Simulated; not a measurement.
NaCrO₂ in space group C2/m (No. 12; Na on 2d, Cr on 2a, O on 4i), plane-wave PAW PBEsol, all energies at zero smearing, with the estimated change up to a 700 eV cutoff added, with one set of potentials and settings (totals compare only within such a set). Cell of 8 atoms (2 Na, 2 Cr, 4 O): -11898.754 eV.

```tsv
element	reference phase	E (eV/atom)
Na	P6_3/mmc, 2 atoms in the cell	-1475.8697
Cr	Im-3m, 1 atom in the cell, run without spin (real chromium is antiferromagnetic)	-3349.1978
O	C2/m, 4 atoms in the cell, spin-polarised	-558.3554
```

Formation energy per atom, worked out: (-11898.754 − 2×(-1475.8697) − 2×(-3349.1978) − 4×(-558.3554))/8 = -1.900 eV/atom (-183 kJ per mol of atoms), at 0 K, without zero-point energy or fitted corrections.

The first step of the workflow began from a Materials Project structure, measured or hypothetical; the Crystallography Open Database copy checked does not list it. Its standing as an ambient phase is unchecked. The cell lies within 0.15 Å of space group R-3m, so the lower symmetry may be a remainder of the relaxation or due to the spin order. The cell was relaxed with PBEsol under the symmetry of its start, as lowered by the spin order; whether a distortion lowers the energy is not shown. Magnetic state: antiferromagnetic, chosen from 4 collinear starts compared on coarse meshes (ties went to the first, and starts can fall back to one state), not a proven ground state. No Hubbard U is applied. The references are the lowest solids computed at this level, not always the standard phases (solids in place of the gases).

Potentials: the later of the program's two PAW sets.
